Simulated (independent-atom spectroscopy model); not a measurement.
## Ion backscattering of Mn₂NbP₁₂

Material: Mn₂NbP₁₂, density 4.263 g/cm³ (from a DFT-relaxed cell). Simulated ion backscattering from a thin film (Rutherford cross sections with L'Ecuyer screening, mean atomic weights, no energy loss or resonances); ideal resolution, and atoms about as light as the ion give no peak.

Conditions: 2 MeV ⁴He ions, scattering angle 120°.

```
energy (keV)  assignment  relative intensity  kinematic factor  cross section (b/sr)
        1354           P               100.0            0.6770                 0.508
        1607          Mn                46.8            0.8033                  1.43
        1757          Nb                63.0            0.8787                  3.84
```
